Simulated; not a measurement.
Starting cell, PbS (rock salt):

```yaml
crystal:
  lattice:
    - [0.00000, 6.00918, 6.00918]
    - [3.00459, 3.00459, 6.00918]
    - [3.00459, 3.00459, 0.00000]
  atoms:
    - { symbol: Pb, position: [0.00000, 0.00000, 0.00000] }
    - { symbol: Pb, position: [0.50000, 0.00000, 0.00000] }
    - { symbol: S, position: [0.00000, 0.50000, 0.50000] }
    - { symbol: S, position: [0.50000, 0.50000, 0.50000] }
```

The atoms are displaced by Q × the pattern below (from a DFPT mode at X = (0.5, 0.5, 0.0), largest move 1; Q in Å), at fixed cell. It is one choice among 2 degenerate patterns. (q is in reciprocal vectors of the primitive cell; the cell shown is doubled to hold the pattern.)

```json
[
 {"atom": "Pb1", "x": "0.000", "y": "-0.014", "z": "0.000"},
 {"atom": "Pb2", "x": "0.000", "y": "0.014", "z": "0.000"},
 {"atom": "S3", "x": "0.000", "y": "1.000", "z": "0.000"},
 {"atom": "S4", "x": "0.000", "y": "-1.000", "z": "0.000"}
]
```

Computed with PBE (plane waves to 420 eV, PAW, scalar-relativistic). k mesh 10×10×10 (Γ-centred), Fermi-Dirac smearing 0.05 eV. PbS was relaxed with its symmetry unable to fall. Spin-orbit coupling is left out, though Pb is heavy. The relaxation of PbS began in P3_121 and ended in this group.

| Q (Å) | −dE/dQ from forces (eV/Å) |
|---|---|
| -0.100 | 0.182 |
| -0.083 | 0.148 |
| -0.067 | 0.116 |
| -0.050 | 0.086 |
| -0.033 | 0.056 |
| -0.017 | 0.028 |
| 0.000 | 0.000 |
| 0.017 | -0.028 |
| 0.033 | -0.056 |
| 0.050 | -0.086 |
| 0.067 | -0.116 |
| 0.083 | -0.148 |
| 0.100 | -0.182 |

Q: What harmonic wavenumber does the curvature at Q = 0 give?

A: 84 cm⁻¹. E″ = 1.68 eV/Å², M = Σ mᵢ|uᵢ|² = 64.2 u, ν̃ = 521.5·√(|E″|/M).

(A displaced cell: forces are minus the slopes of the energy, force constants its curvatures, and phonons follow from these.)
